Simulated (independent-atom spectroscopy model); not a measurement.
**X-ray reflectivity of CeO₂ / La₂O₃ / Pd / BaTiO₃ / Al₂O₃**

Simulated: specular X-ray reflectivity by Parratt recursion with Névot-Croce roughness and Henke factors; no beam divergence or background; θ is the grazing angle of incidence, not 2θ. Photon energy 8047.8 eV; layers from the top.

| layer | density (g/cm³) | thickness (nm) | roughness of its top (nm) |
| --- | --- | --- | --- |
| CeO₂ | 6.41 | 4.3 | 0.57 |
| La₂O₃ | 6.44 | 2.24 | 0.25 |
| Pd | 11.59 | 11.9 | 0.19 |
| BaTiO₃ | 5.86 | 2.34 | 0.65 |
| Al₂O₃ | 3.95 | substrate | 0.78 |

| θ (°) | log₁₀ R |
| --- | --- |
| 0.1 | -0.04 |
| 0.15 | -0.06 |
| 0.2 | -0.08 |
| 0.25 | -0.11 |
| 0.3 | -0.15 |
| 0.35 | -0.22 |
| 0.4 | -0.37 |
| 0.45 | -0.75 |
| 0.5 | -1.29 |
| 0.55 | -1.51 |
| 0.6 | -2.30 |
| 0.65 | -1.82 |
| 0.7 | -1.60 |
| 0.75 | -1.77 |
| 0.8 | -2.27 |
| 0.85 | -2.79 |
| 0.9 | -2.70 |
| 0.95 | -2.75 |
| 1 | -3.13 |
| 1.05 | -3.59 |
| 1.1 | -3.42 |
| 1.15 | -3.36 |
| 1.2 | -3.57 |
| 1.25 | -3.62 |
| 1.3 | -3.32 |
| 1.35 | -3.15 |
| 1.4 | -3.19 |
| 1.45 | -3.44 |
| 1.5 | -3.88 |
| 1.55 | -4.27 |
| 1.6 | -4.27 |
| 1.65 | -4.30 |
| 1.7 | -4.39 |
| 1.75 | -4.34 |
| 1.8 | -4.27 |
| 1.85 | -4.34 |
| 1.9 | -4.47 |
| 1.95 | -4.44 |
| 2 | -4.29 |
| 2.05 | -4.23 |
| 2.1 | -4.29 |
| 2.15 | -4.49 |
| 2.2 | -4.76 |
| 2.25 | -5.01 |
| 2.3 | -5.12 |
| 2.35 | -5.11 |
| 2.4 | -5.05 |
| 2.45 | -5.00 |
| 2.5 | -4.98 |
| 2.55 | -5.01 |

The reflectivity stays below one half from 0.4° on. Away from its ends the grid shows 7 minima deeper than 0.02 in log₁₀ R, and log₁₀ R is -5.0 at 2.55°.
